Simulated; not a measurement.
BaF$_{2}$ in space group P6_3/mmc (No. 194; Ba on 2c, F on 2a, F on 2d) at seven volumes, r²SCAN in a plane-wave PAW code, shape and atoms relaxed at each. One row is withheld.

```tsv
V (Å³/atom)	P (GPa)
15.296	7.32
15.800	4.37
16.304	1.95
16.809	0.00
17.313	-1.53
17.817	?
18.321	-3.70
```

Fit the shown pressures and predict the withheld one.

Third-order Birch–Murnaghan: P = (3/2)B₀(x^(7/2) − x^(5/2))[1 + (3/4)(B′ − 4)(x − 1)] with x = (V₀/V)^(2/3). Least squares on the six rows gives V₀ = 16.814 Å³/atom, B₀ = 57.20 GPa, B′ = 6.49. At V = 17.817, x = 0.9621 and P = -2.74 GPa. The run itself gave -2.76 GPa.

The first step of the workflow began from a Materials Project structure, measured or hypothetical; the Crystallography Open Database copy checked does not list it. It is not the phase usual at ambient conditions (space group No. 225). The r²SCAN relaxation kept the symmetry of its start; whether a distortion lowers the energy is not shown. Scalar-relativistic: spin–orbit coupling is off unless named, which matters more the heavier the elements.

Potentials: the later of the program's two PAW sets.
